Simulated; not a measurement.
Si:
```
CELL_PARAMETERS angstrom
      3.83340     0.00000     0.00000
     -1.91670     3.31982     0.00000
      0.00000     0.00000    12.58933
ATOMIC_POSITIONS crystal
  Si 0.66667 0.33333 0.65590
  Si 0.66667 0.33333 0.84410
  Si 0.00000 0.00000 0.90674
  Si 0.00000 0.00000 0.09326
  Si 0.33333 0.66667 0.15590
  Si 0.33333 0.66667 0.34410
  Si 0.00000 0.00000 0.40674
  Si 0.00000 0.00000 0.59326
```

Relaxed with PBEsol. Special points in fractions of this cell's reciprocal vectors: Γ (0.000, 0.000, 0.000); M (0.500, 0.000, 0.000); K (0.333, 0.333, 0.000); A (0.000, 0.000, 0.500); L (0.500, 0.000, 0.500); H (0.333, 0.333, 0.500).

Q: List the band energies nearest the valence-band maximum at these points for DFT-PBEsol with PAW potentials.

A: In eV from the valence-band maximum; about four levels below and three above (degenerate sets whole), none deeper than 8.9 eV; points with the same levels are listed once.

```
k                        below                above
-  ---------------------------  -------------------
Γ  -0.76 -0.76 -0.16 0.00 0.00       1.21 1.68 2.07
M      -2.32 -2.24 -1.72 -1.32       0.45 0.66 1.02
K      -3.50 -2.69 -2.69 -1.86       1.69 2.11 2.11
A      -0.31 -0.31 -0.31 -0.31  1.37 1.37 2.51 2.51
L      -2.51 -2.51 -1.68 -1.68  0.64 0.64 1.86 1.86
H      -2.74 -2.74 -2.39 -2.39  1.16 1.16 3.08 3.08
```

Space group P6_3/mmc. The start of the workflow was typed in or built on a structure type; the Crystallography Open Database copy checked does not list it. It is not the phase usual at ambient conditions (space group No. 227). The PBEsol relaxation kept the symmetry of its start; whether a distortion lowers the energy is not shown.

Potentials: the later of the program's two PAW sets.
